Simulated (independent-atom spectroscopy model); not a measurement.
Simulated: specular X-ray reflectivity by Parratt recursion with Névot-Croce roughness and Henke factors; no beam divergence or background; θ is the grazing angle of incidence, not 2θ. Photon energy 8047.8 eV (λ = 1.5406 Å).

Question: A film of Ru lies on Al₂O₃ (density 3.95 g/cm³, roughness 0.4 nm). What thickness, density and surface roughness give this curve?

| θ (°) | log₁₀ R |
| --- | --- |
| 0.1 | -0.01 |
| 0.15 | -0.02 |
| 0.2 | -0.03 |
| 0.25 | -0.04 |
| 0.3 | -0.06 |
| 0.35 | -0.08 |
| 0.4 | -0.14 |
| 0.45 | -0.30 |
| 0.5 | -1.01 |
| 0.55 | -1.23 |
| 0.6 | -1.13 |
| 0.65 | -1.54 |
| 0.7 | -2.33 |
| 0.75 | -1.93 |
| 0.8 | -1.78 |
| 0.85 | -2.01 |
| 0.9 | -2.63 |
| 0.95 | -2.81 |
| 1 | -2.39 |
| 1.05 | -2.34 |
| 1.1 | -2.60 |
| 1.15 | -3.22 |
| 1.2 | -3.24 |
| 1.25 | -2.84 |
| 1.3 | -2.78 |
| 1.35 | -3.01 |
| 1.4 | -3.56 |
| 1.45 | -3.67 |
| 1.5 | -3.26 |
| 1.55 | -3.16 |
| 1.6 | -3.33 |
| 1.65 | -3.79 |
| 1.7 | -4.06 |
| 1.75 | -3.67 |
| 1.8 | -3.50 |
| 1.85 | -3.61 |
| 1.9 | -3.97 |
| 1.95 | -4.36 |
| 2 | -4.06 |
| 2.05 | -3.84 |
| 2.1 | -3.87 |
| 2.15 | -4.14 |
| 2.2 | -4.56 |
| 2.25 | -4.45 |
| 2.3 | -4.18 |
| 2.35 | -4.14 |
| 2.4 | -4.32 |
| 2.45 | -4.68 |
| 2.5 | -4.78 |
| 2.55 | -4.52 |
| 2.6 | -4.41 |
| 2.65 | -4.51 |
| 2.7 | -4.80 |
| 2.75 | -5.03 |
| 2.8 | -4.86 |
| 2.85 | -4.70 |
| 2.9 | -4.73 |
| 2.95 | -4.94 |
| 3 | -5.21 |
| 3.05 | -5.17 |

Answer: The curve was made with thickness 16.3 nm, density 10.74 g/cm³ and roughness 0.25 nm. In a fit the fringe spacing fixes the thickness, the fringe contrast, and the critical angle where the film's is the higher one, the density, and the decay at high angle the roughness. Three successive clear minima on this grid, from 2.5° to 3°, give λ/(2Δsin θ) ≈ 18 nm without a refraction correction.
